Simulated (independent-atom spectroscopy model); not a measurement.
Model calculation of the refractive index n = 1 − δ + i β from Henke atomic scattering factors, independent atoms; the tables cover 30 eV to 30 keV.

The intended calculation: La₃Ni, density 6.482 g/cm³, photon energy 1740 eV.

Q: This was typed. What does the program do?

```yaml
formula: La3Ni
density: 6.482   # g/cm3
photon_energy: 1.74   # eV
```

A: It refuses the input: photon energy outside the tables. The energy was typed in keV where eV is read. The sound input gives δ = 3.227e-04 and β = 1.253e-04.
